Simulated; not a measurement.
**Quadrupolar parameters in Li₃V₄CuO₁₂**

The cell is a Materials Project structure (computed, not necessarily an observed phase), atoms as given.

```cif
data_Li3V4CuO12
_symmetry_space_group_name_H-M 'C2'
_symmetry_Int_Tables_number 5
_cell_length_a 10.2611
_cell_length_b 9.1231
_cell_length_c 5.8664
_cell_angle_alpha 90.000
_cell_angle_beta 111.523
_cell_angle_gamma 90.000
loop_
_atom_site_label
_atom_site_type_symbol
_atom_site_symmetry_multiplicity
_atom_site_Wyckoff_symbol
_atom_site_fract_x
_atom_site_fract_y
_atom_site_fract_z
Li1 Li 2 a 0.5000 0.4049 0.0000
Li2 Li 2 b 0.5000 0.2567 0.5000
Li3 Li 2 a 0.5000 0.7433 0.0000
V4 V 4 c 0.2951 0.0946 0.0198
V5 V 4 c 0.2949 0.9058 0.5188
Cu Cu 2 b 0.5000 0.5923 0.5000
O9 O 4 c 0.1161 0.1003 0.9007
O10 O 4 c 0.3626 0.2638 0.0764
O11 O 4 c 0.1160 0.9025 0.4093
O12 O 4 c 0.3589 0.9990 0.8104
O14 O 4 c 0.3605 0.0003 0.3107
O16 O 4 c 0.3637 0.7351 0.5779
```

One atom of each set is listed; the run and its k-mesh use a cell of 20 atoms with edges of 6.87, 6.87, 5.87 Å.

Computed with an electronic-structure code: DFT, r2SCAN, plane waves and PAW, scalar-relativistic, 500 eV cutoff, Γ-centred 4×4×5 k-points, Fermi–Dirac smearing 0.02 eV.

V_zz is the principal component of the electric field gradient with the largest magnitude, η = (V_xx − V_yy)/V_zz and C_Q = eQV_zz/h. ν_Q = 3|C_Q|/[2I(2I − 1)].

Li-6: I = 1, Q = -0.8080 mb; ⁵¹V: I = 7/2, Q = -52.00 mb; Cu-63: I = 3/2, Q = -220.0 mb; 17O: I = 5/2, Q = -25.58 mb. Nuclear quadrupole moments: year-2017 set (Pyykkö).

| site | atoms | first shell | C_Q (MHz) | η | ν_Q (MHz) |
| --- | --- | --- | --- | --- | --- |
| Li1 | 1 | 6 O at 2.08–2.33 Å | 0.001 | 0.82 | 0.002 |
| Li2 | 1 | 4 O at 1.98–2.37 Å; also 2 O at 2.75 Å | 0.001 | 0.36 | 0.002 |
| Li3 | 1 | 4 O at 1.99–2.36 Å; also 2 O at 2.76 Å | 0.002 | 0.35 | 0.002 |
| V4 | 2 | 4 O at 1.68–1.81 Å | 4.40 | 0.50 | 0.314 |
| V5 | 2 | 4 O at 1.69–1.81 Å | 4.29 | 0.72 | 0.306 |
| Cu | 1 | 6 O at 2.08–2.27 Å | -6.36 | 0.62 | 3.18 |
| O9 | 2 | 1 V at 1.71 Å, 2 Li at 1.99–2.33 Å, 1 Cu at 2.21 Å | 2.60 | 0.73 | 0.390 |
| O10 | 2 | 1 V at 1.68 Å, 1 Li at 2.08 Å; also 1 Li at 2.37 Å | 1.40 | 0.20 | 0.209 |
| O11 | 2 | 1 V at 1.71 Å, 1 Li at 1.98 Å; also 1 Li at 2.25 Å, 1 Cu at 2.27 Å | 1.99 | 0.79 | 0.299 |
| O12 | 2 | 2 V at 1.80–1.81 Å, angle 141°; also 1 Li at 2.76 Å | -2.47 | 0.14 | 0.370 |
| O14 | 2 | 2 V at 1.81 Å, angle 140°; also 1 Li at 2.75 Å | -2.33 | 0.08 | 0.350 |
| O16 | 2 | 1 V at 1.69 Å, 1 Cu at 2.08 Å; also 1 Li at 2.36 Å | 2.12 | 0.94 | 0.318 |

At O12 and O14 V_zz runs parallel to the line that joins its two neighbours (within 6°) in each case.

At this cell the r2SCAN pressure is -8 GPa, so with r2SCAN the cell would shrink if it were relaxed. The entry's cell may itself be off. The largest force is 1.4 eV/Å, so the atoms aren't at the calculated equilibrium and relaxing them would move these values. With these PAW files V_zz is typically within 2 to 3 % of all-electron values, but misses above 10 % occur on Li. Where η is near 1 the sign of V_zz means little.

The run took 3.8 min of wall time (3.8 min of CPU time) and 1.3 GiB at its peak, on 1 thread of Arm Neoverse V2 (aarch64; 8 cores open to the job, memory cap 2.5 GiB, no GPU), a shared host with a load of 0.6 a core.
